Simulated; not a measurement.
Ba2YHO3:
Space group I4mm (No. 107); a = b = 4.414 Å, c = 13.597 Å, α = β = γ = 90.00°

| atom | site | symmetry | x | y | z |
|---|---|---|---|---|---|
| Y | 2a | 4mm | 0.0000 | 0.0000 | 0.0117 |
| O | 4b | 2mm. | 0.0000 | 0.5000 | 0.4923 |
| O | 2a | 4mm | 0.0000 | 0.0000 | 0.1725 |
| H | 2a | 4mm | 0.0000 | 0.0000 | 0.8308 |
| Ba | 2a | 4mm | 0.0000 | 0.0000 | 0.3634 |
| Ba | 2a | 4mm | 0.0000 | 0.0000 | 0.6371 |
(The calculation used a cell of 7 atoms; values per cell refer to that cell.)

Relaxed at zero pressure with PBE in a plane-wave PAW code.

**Question.** The volume is raised by 6 % and shape and atoms relax at that volume. What pressure results, and how do the axes share the change?

**Answer.** -3.7 GPa; a 1.9 %, b 1.9 %, c 2.2 %; the energy rises by 14 meV/atom.

**Question.** The gap sampled on the k-mesh is 3.76 eV before. And after?

**Answer.** 3.71 eV.

**Question.** Give the new structure.

**Answer.** 
Space group I4mm (No. 107); a = 4.4957 Å, b = 4.4957 Å, c = 13.8941 Å, α = 90.00°, β = 90.00°, γ = 90.00°

| atom | site | symmetry | x | y | z |
|---|---|---|---|---|---|
| Y | 2a | 4mm | 0.0000 | 0.0000 | 0.0129 |
| O | 4b | 2mm. | 0.0000 | 0.5000 | 0.4936 |
| O | 2a | 4mm | 0.0000 | 0.0000 | 0.1708 |
| H | 2a | 4mm | 0.0000 | 0.0000 | 0.8305 |
| Ba | 2a | 4mm | 0.0000 | 0.0000 | 0.3638 |
| Ba | 2a | 4mm | 0.0000 | 0.0000 | 0.6349 |

The phase is kept; no other phase was compared at this pressure.

The start of the workflow was typed in or built on a structure type; neither database checked (COD, Materials Project) lists it. Its standing as an ambient phase is unchecked. The cell was relaxed with PBE under the symmetry of its start; its stability against distortions is not shown here. The run is not spin-polarised. Scalar-relativistic: spin–orbit coupling is off unless named, which matters more the heavier the elements.

Potentials: the earlier of the program's two PAW sets.
